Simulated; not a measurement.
A run. Input:

Input:
```yaml
crystal:
  lattice:
    - [0.0, 3.2364, 3.2364]
    - [3.2364, 0.0, 3.2364]
    - [3.2364, 3.2364, 0.0]
  atoms:
    - { symbol: Na, position: [0.0, 0.0, 0.0] }
    - { symbol: I, position: [0.5, 0.5, 0.5] }
kpoints:
  mp_grid: { grid: [7, 7, 7] }
basis: { xc_grid: 2 }
hamiltonian:
  xc: pbe
  pseudopotentials: { kind: paw }
scf:
  occupations: { method: gaussian, width: 0.05 }
relax:
  f_tol: 0.02
  max_steps: 150
  cell: {}
output: { eigenvalues: true }
```

Output (shortened):

```
Pseudopotential: Na, paw, valence charge 9
Pseudopotential: I, paw, valence charge 17
Functional definition: PBE
Crystal: 2 atoms, lattice volume = 67.798 Å³
Basis set: ecut = 420 eV, 1363 PW (Γ), exchange–correlation on 64×64×64 points (8 copies of the dense FFT grid, shifted against one another)
Bands: 17, of which v1, the nominal top of the filled ones, is band 13 counted from 1 (12 counted from 0)
Symmetry: 48 space group operations
Space group: Fm-3m (ITA 225), of the structure as read, at distance tolerance 4.1e-5 Å
k-points: 20 of 343
SCF iter   1: F=—  HF=-9001.882810 eV  |F-HF|=—  |Δ(HF+E_count)|=         —  Δρ=5.44e-4  dr2=4.24e-4  ethr=1.77e-3  ⟨swp⟩=6.0  Hψ=1825  notcnv=0
preconditioner: auto → none
SCF iter   2: F=—  HF=-9001.883011 eV  |F-HF|=—  |Δ(HF+E_count)|=   2.01e-4  Δρ=7.99e-4  dr2=1.03e-3  ethr=1.63e-6  ⟨swp⟩=3.1  Hψ=874  notcnv=0
SCF iter   3: F=—  HF=-9001.882765 eV  |F-HF|=—  |Δ(HF+E_count)|=   2.46e-4  Δρ=4.84e-4  dr2=3.78e-4  ethr=1.63e-6  ⟨swp⟩=2.0  Hψ=411  notcnv=0
SCF iter   4: F=—  HF=-9001.882675 eV  |F-HF|=—  |Δ(HF+E_count)|=   9.03e-5  Δρ=1.71e-4  dr2=4.46e-5  ethr=1.45e-6  ⟨swp⟩=2.0  Hψ=417  notcnv=0
SCF iter   5: F=—  HF=-9001.882697 eV  |F-HF|=—  |Δ(HF+E_count)|=   2.21e-5  Δρ=3.32e-5  dr2=1.71e-6  ethr=1.72e-7  ⟨swp⟩=2.3  Hψ=547  notcnv=0
SCF iter   6: F=—  HF=-9001.882696 eV  |F-HF|=—  |Δ(HF+E_count)|=   6.13e-7  Δρ=1.45e-5  dr2=3.09e-7  ethr=6.58e-9  ⟨swp⟩=2.4  Hψ=510  notcnv=0
SCF iter   7: F=—  HF=-9001.882696 eV  |F-HF|=—  |Δ(HF+E_count)|=   8.07e-8  Δρ=8.06e-6  dr2=1.03e-7  ethr=3.85e-10  ⟨swp⟩=5.0  Hψ=1395  notcnv=0
SCF iter   8: F=-9001.882696 eV  HF=-9001.882696 eV  |F-HF|=6.28e-9  |Δ(HF+E_count)|=   3.43e-8  Δρ=2.26e-6  dr2=8.17e-9  ethr=3.85e-10  ⟨swp⟩=4.0  Hψ=1017  notcnv=0
SCF 1 converged in 8 iterations: F = -9001.882696 eV  dr2 = 8.17e-9
relax step   1: F+E_penalty+E_count = -9001.88269626 eV  Δ(F+E_penalty+E_count) = +0.000e0 eV  max|allowed force component| = 0.0 eV/Å  Δτ_max = 0.0000 Å  P = +0.418 GPa  Ω = 67.798 Å³  (8 SCF iters, dr2 threshold 1.00e-7 eV, accepted)
Crystal: 2 atoms, lattice volume = 68.650 Å³
iter 1 solved again at ethr=7.47e-7 eV; its pass at ethr=3.10e-3 eV (dr2=1.94e-4 eV) is discarded
SCF iter   1: F=—  HF=-9001.884423 eV  |F-HF|=—  |Δ(HF+E_count)|=         —  Δρ=4.68e-4  dr2=2.53e-4  ethr=7.47e-7  ⟨swp⟩=2.0  Hψ=2245  notcnv=0
preconditioner: auto → none
SCF iter   2: F=—  HF=-9001.884294 eV  |F-HF|=—  |Δ(HF+E_count)|=   1.29e-4  Δρ=1.65e-4  dr2=1.75e-5  ethr=7.47e-7  ⟨swp⟩=2.0  Hψ=595  notcnv=0
SCF iter   3: F=—  HF=-9001.884310 eV  |F-HF|=—  |Δ(HF+E_count)|=   1.66e-5  Δρ=6.50e-5  dr2=2.32e-6  ethr=6.73e-8  ⟨swp⟩=2.0  Hψ=580  notcnv=0
SCF iter   4: F=-9001.884310 eV  HF=-9001.884310 eV  |F-HF|=1.87e-8  |Δ(HF+E_count)|=   5.25e-7  Δρ=7.55e-6  dr2=7.89e-8  ethr=7.69e-10  ⟨swp⟩=6.0  Hψ=1805  notcnv=0
SCF 2 converged in 4 iterations: F = -9001.884310 eV  dr2 = 7.89e-8
relax step   2: F+E_penalty+E_count = -9001.88430987 eV  Δ(F+E_penalty+E_count) = -1.614e-3 eV  max|allowed force component| = 0.0 eV/Å  Δτ_max = 0.0000 Å  P = +0.212 GPa  Ω = 68.650 Å³  energy of the carried Pulay correction = -5.501e-5 eV  (4 SCF iters, dr2 …
Crystal: 2 atoms, lattice volume = 69.547 Å³
iter 1 solved again at ethr=8.34e-7 eV; its pass at ethr=3.10e-3 eV (dr2=2.17e-4 eV) is discarded
SCF iter   1: F=—  HF=-9001.884983 eV  |F-HF|=—  |Δ(HF+E_count)|=         —  Δρ=4.86e-4  dr2=2.75e-4  ethr=8.34e-7  ⟨swp⟩=2.0  Hψ=2245  notcnv=0
preconditioner: auto → none
SCF iter   2: F=—  HF=-9001.884844 eV  |F-HF|=—  |Δ(HF+E_count)|=   1.39e-4  Δρ=1.73e-4  dr2=1.95e-5  ethr=8.34e-7  ⟨swp⟩=2.1  Hψ=590  notcnv=0
SCF iter   3: F=—  HF=-9001.884865 eV  |F-HF|=—  |Δ(HF+E_count)|=   2.07e-5  Δρ=6.79e-5  dr2=2.58e-6  ethr=7.51e-8  ⟨swp⟩=2.0  Hψ=580  notcnv=0
SCF iter   4: F=-9001.884864 eV  HF=-9001.884864 eV  |F-HF|=2.05e-8  |Δ(HF+E_count)|=   5.11e-7  Δρ=8.01e-6  dr2=9.11e-8  ethr=4.31e-10  ⟨swp⟩=6.0  Hψ=1870  notcnv=0
SCF 3 converged in 4 iterations: F = -9001.884864 eV  dr2 = 9.11e-8
relax step   3: F+E_penalty+E_count = -9001.88486414 eV  Δ(F+E_penalty+E_count) = -5.543e-4 eV  max|allowed force component| = 0.0 eV/Å  Δτ_max = 0.0000 Å  P = +0.009 GPa  Ω = 69.547 Å³  energy of the carried Pulay correction = -1.122e-4 eV  (4 SCF iters, dr2 …
Crystal: 2 atoms, lattice volume = 69.547 Å³
iter 1 solved again at ethr=4.17e-6 eV; its pass at ethr=3.10e-3 eV (dr2=1.09e-3 eV) is discarded
SCF iter   1: F=—  HF=-9001.875617 eV  |F-HF|=—  |Δ(HF+E_count)|=         —  Δρ=5.82e-4  dr2=7.75e-6  ethr=4.17e-6  ⟨swp⟩=2.0  Hψ=2595  notcnv=0
preconditioner: auto → none
SCF iter   2: F=—  HF=-9001.882713 eV  |F-HF|=—  |Δ(HF+E_count)|=   7.10e-3  Δρ=2.92e-4  dr2=2.59e-6  ethr=2.98e-8  ⟨swp⟩=2.0  Hψ=552  notcnv=0
SCF iter   3: F=—  HF=-9001.884382 eV  |F-HF|=—  |Δ(HF+E_count)|=   1.67e-3  Δρ=1.50e-4  dr2=6.22e-7  ethr=9.96e-9  ⟨swp⟩=3.0  Hψ=580  notcnv=0
SCF iter   4: F=—  HF=-9001.884960 eV  |F-HF|=—  |Δ(HF+E_count)|=   5.78e-4  Δρ=1.06e-5  dr2=1.26e-8  ethr=2.39e-9  ⟨swp⟩=2.0  Hψ=480  notcnv=0
SCF iter   5: F=—  HF=-9001.884963 eV  |F-HF|=—  |Δ(HF+E_count)|=   2.24e-6  Δρ=1.48e-6  dr2=2.05e-9  ethr=4.86e-11  ⟨swp⟩=2.0  Hψ=600  notcnv=0
SCF iter   6: F=—  HF=-9001.884963 eV  |F-HF|=—  |Δ(HF+E_count)|=   5.56e-9  Δρ=3.30e-7  dr2=7.29e-11  ethr=7.87e-12  ⟨swp⟩=2.0  Hψ=480  notcnv=0
SCF iter   7: F=—  HF=-9001.884963 eV  |F-HF|=—  |Δ(HF+E_count)|=  4.91e-11  Δρ=1.23e-7  dr2=2.44e-11  ethr=1.00e-12  ⟨swp⟩=7.0  Hψ=1800  notcnv=0
SCF iter   8: F=-9001.884963 eV  HF=-9001.884963 eV  |F-HF|=3.64e-12  |Δ(HF+E_count)|=  5.46e-12  Δρ=1.12e-8  dr2=1.21e-13  ethr=1.00e-12  ⟨swp⟩=6.0  Hψ=1295  notcnv=0
SCF 4 converged in 8 iterations: F = -9001.884963 eV  dr2 = 1.21e-13
relax step   4: F+E_penalty+E_count = -9001.88496260 eV  Δ(F+E_penalty+E_count) = -9.846e-5 eV  max|allowed force component| = 0.0 eV/Å  Δτ_max = 0.0000 Å  P = +0.008 GPa  Ω = 69.547 Å³  stress off target by 7.96e-3 GPa  SCF on the basis re-selected at this …
basis re-selected at this cell: Δ(F+E_penalty+E_count) = -9.846e-5 eV, ΔP = -0.001 GPa vs the last step
the relaxation is at rest under the 48 symmetry operations that the run kept from its start: a minimum is not shown …
SCF converged after 8 iterations
Free energy (F): -9001.884963 eV
Harris-Foulkes:  -9001.884963 eV  (|F-HF|=3.64e-12)
Internal energy: -9001.884963 eV  (E = F + TS)
E sigma→0 (E₀):  -9001.884963 eV
Fermi energy:    4.592782 eV
--- Per-component energies (eV) ---
  E_band       = -620.035639
  E_kinetic    = 309.591195
  E_local      = -3382.625023  (includes V_loc(G=0)·N_el)
  E_nonlocal   = 24.918757
  E_hartree    = 1532.516329
  E_xc         = -167.193222
  E_vxc        = -178.890521  (∫ρ·V_xc dr)
  E_paw        = -5080.336073  (= ΣΔE_a)
  E_vpaw       = -458.062669  (= ΣTr[D̂ρ^β])
  E_aug_tail   = -0.000045  (compensation charges beyond the density's cutoff)
  E_ewald      = -2238.756881
  E_smearing   =  0.000000  (= −TS)
  E_closure    = 0.000000  (closes the sum)
  Σ components = -9001.884963   (vs F -9001.884963, Δ=0.00e0)
  [band-id]    e_kinetic+e_local+e_nonlocal+2·e_hartree+e_vxc+e_vpaw+e_augmentation_tail = -620.035648   (vs E_band -620.035639, Δ=-9.12e-6)
--- Forces (eV/Å), atoms counted from 1 ---
  atom   1  Na     0.00000000     0.00000000     0.00000000
  atom   2  I      0.00000000     0.00000000     0.00000000
  max |Σ_I F_I| component: 0.0 eV/Å
--- Stress (GPa, compression-positive) ---
        0.007957       0.000000       0.000000
        0.000000       0.007957       0.000000
        0.000000       0.000000       0.007957
  P = ⅓ Tr σ = 0.0080 GPa (0.080 kbar)
--- Band table (eV; the first three rows and the last of 20) ---
  k-point 0: bands = ["-47.7515", "-40.2202", "-40.2202", "-40.2170", "-40.2170", "-40.2170", "-19.6643", "-19.6643", "-19.6643", "-8.1496", "2.8035", "2.8035", "2.8035", "6.3813", "10.7623", "10.7623", "10.7623"]
  k-point 1: bands = ["-47.7515", "-40.2202", "-40.2202", "-40.2170", "-40.2170", "-40.2170", "-19.6652", "-19.6644", "-19.6644", "-8.0983", "2.2538", "2.7499", "2.7499", "7.0114", "10.3259", "10.9287", "10.9287"]
  k-point 2: bands = ["-47.7515", "-40.2202", "-40.2202", "-40.2170", "-40.2170", "-40.2170", "-19.6672", "-19.6645", "-19.6645", "-7.9782", "1.3584", "2.6359", "2.6359", "7.7937", "10.4062", "10.6547", "10.6547"]
  k-point 19: bands = ["-47.7515", "-40.2202", "-40.2202", "-40.2170", "-40.2169", "-40.2168", "-19.6670", "-19.6669", "-19.6656", "-7.7877", "1.3856", "1.4430", "2.0856", "8.4840", "9.7958", "10.7034", "11.0589"]
--- Relaxed structure (3 steps of the walk, 3 accepted, 1 SCFs on fresh bases) ---
  F+E_penalty+E_count = -9001.88496260 eV   max|allowed force component| = 0.0 eV/Å   (the final SCF, on the basis selected at the relaxed cell)
  cell:  # Å, volume = 69.5474 Å³
    - [0.0, 3.264001635644209, 3.264001635644209]
    - [3.264001635644209, 0.0, 3.264001635644209]
    - [3.264001635644209, 3.264001635644209, 0.0]
  atoms:
    - { symbol: Na, position: [0.0, 0.0, 0.0] }
    - { symbol: I, position: [0.5, 0.5, 0.5] }
```

Cost: around 4 core-seconds (rough) on shared cores.

Symmetry was held in the PBE relaxation. Scalar-relativistic: spin–orbit coupling is off unless named, which matters more the heavier the elements.

Potentials: the later of the program's two PAW sets.

The program is a plane-wave DFT code.
